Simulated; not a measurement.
Simulated powder pattern, Mo Kα, λ = 0.71073 Å (kinematic, ideal powder, no thermal factors, no anomalous dispersion; the 30 strongest lines at most, above 1 %, up to 2θ = 45°):

```tsv
2θ (°)	I/Imax (%)
10.43	28
13.82	55
18.13	69
20.28	100
20.94	4.4
20.96	19
25.74	25
27.83	7.4
27.84	8.1
29.31	7.2
29.33	13
31.64	6.6
32.99	46
33.42	4.1
36.70	16
36.73	8.1
38.28	2.9
39.39	2.3
39.40	5.6
39.42	2.6
41.23	11
41.25	11
42.31	10
42.66	1.9
42.66	4.2
```

The pattern belongs to a structure relaxed with plane-wave PAW PBEsol.

**Question.** Which of these materials gives this?
A) MoRu, L1₀ or tetragonal B2
B) MoP, P-6m2 (Mo on 1a, P on 1d)
C) Si2Mo, MoSi2 or CaC2 type
D) MoPd, Cmcm (Mo on 4c, Pd on 4c)

**Answer.** C, Si2Mo, MoSi2 or CaC2 type

**Question.** Give the lattice parameters.

**Answer.** a = 3.190 Å, c = 7.821 Å.

Space group I4/mmm (MoSi2 or CaC2 type). The PBEsol relaxation kept the symmetry of its start. The run is not spin-polarised.

Potentials: the earlier of the program's two PAW sets. The files were generated under PBE; for other functionals the program regenerates the frozen cores, and for LDA and PBEsol the local potential too.
